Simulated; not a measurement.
The relaxed structure here is a generated cell of SnO: the first start was made by a random draw of sites in a space group, and the end was not matched to a known phase here, so it may be hypothetical. Known forms of SnO include space group No. 129.

The end point of a relaxation of SnO. Space group P6/mmm (No. 191). All values below come from r2SCAN (plane waves to 500 eV, PAW, scalar-relativistic).

```cif
data_O4Sn4
_chemical_formula_sum 'O4 Sn4'
_space_group_name_H-M_alt 'P 1'
_space_group_IT_number 1
_cell_length_a 5.37597
_cell_length_b 5.37597
_cell_length_c 5.81719
_cell_angle_alpha 90.000
_cell_angle_beta 90.000
_cell_angle_gamma 120.000
loop_
_space_group_symop_operation_xyz
  'x, y, z'
loop_
_atom_site_label
_atom_site_type_symbol
_atom_site_fract_x
_atom_site_fract_y
_atom_site_fract_z
_atom_site_occupancy
O1 O 0.33333 0.66667 0.62635 1
O2 O 0.66667 0.33333 0.62635 1
O3 O 0.66667 0.33333 0.37365 1
O4 O 0.33333 0.66667 0.37365 1
Sn1 Sn 0.33333 0.66667 0.00000 1
Sn2 Sn 0.66667 0.33333 0.00000 1
Sn3 Sn 0.00000 0.00000 0.50000 1
Sn4 Sn 0.00000 0.00000 0.00000 1
```

- Volume per atom = 18.20 Å³
- Band gap = zero (metallic)
- Density of states at the Fermi level = about 0.27 states/eV/atom (0.05 eV Fermi–Dirac broadening, 10×10×8 k-mesh)
- Shortest distances = O–O 1.47 Å; O–Sn 2.17 Å; Sn–Sn 2.91 Å
- k-mesh = 10×10×8

Band energies at high-symmetry points (eV from the Fermi level; labels of this space group; no spin-orbit coupling), from −5 eV up to 2.2 eV:

```tsv
point	energies
Γ	-4.64 -4.64 -3.46 -1.98 -1.80 -1.80 -1.28 -1.28 -1.25 -1.25 -0.74 -0.51 -0.51 1.26
M	-4.74 -4.16 -4.14 -3.99 -3.64 -3.31 -2.27 -1.45 -0.69 -0.53 -0.29 1.06 1.18 1.91 1.93
K	-4.41 -4.08 -4.08 -3.89 -3.69 -0.99 -0.99 -0.75 -0.21 0.58 0.58 0.64 1.53 1.53
A	-4.71 -4.35 -4.35 -3.27 -2.90 -2.90 -2.51 -2.51 0.08 0.08 0.31 0.31 1.80 1.80 1.88
L	-4.99 -4.60 -4.34 -4.08 -3.90 -1.19 -0.79 -0.56 -0.56 1.05 1.36 2.07
H	-4.78 -4.78 -4.35 -3.81 -1.85 -1.41 -1.41 -0.42 -0.06 0.69 0.69 1.61 1.61
```

The relaxed cell holds bonded O–O pairs (1.47 Å). The calculation was run without spin polarisation, so magnetic order was not tested.

The run could not lose the symmetry of its start: the end is stationary, and may be a saddle point rather than a minimum.
